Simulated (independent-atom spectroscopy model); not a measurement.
X-ray reflectivity of WS₂ / InP

Simulated: specular X-ray reflectivity by Parratt recursion with Névot-Croce roughness and Henke factors; no beam divergence or background; θ is the grazing angle of incidence, not 2θ. Photon energy 8047.8 eV; layers from the top.

```
layer  density (g/cm³)  thickness (nm)  roughness of its top (nm)
  WS₂             6.59            4.86                       0.46
  InP             4.81       substrate                       0.68
```

```
θ (°)  log₁₀ R
  0.1    -0.02
 0.15    -0.03
  0.2    -0.05
 0.25    -0.08
  0.3    -0.26
 0.35    -0.74
  0.4    -1.04
 0.45    -1.29
  0.5    -1.51
 0.55    -1.73
  0.6    -1.94
 0.65    -2.15
  0.7    -2.36
 0.75    -2.57
  0.8    -2.77
 0.85    -2.97
  0.9    -3.14
 0.95    -3.27
    1    -3.37
 1.05    -3.44
  1.1    -3.50
 1.15    -3.55
  1.2    -3.60
 1.25    -3.66
  1.3    -3.73
 1.35    -3.80
  1.4    -3.89
 1.45    -3.99
  1.5    -4.10
 1.55    -4.22
  1.6    -4.34
 1.65    -4.46
  1.7    -4.57
 1.75    -4.68
  1.8    -4.77
 1.85    -4.85
  1.9    -4.93
 1.95    -4.99
    2    -5.04
 2.05    -5.10
```

The reflectivity stays below one half from 0.35° on. Away from its ends the grid shows no minima deeper than 0.02 in log₁₀ R, and log₁₀ R is -5.1 at 2.05°.
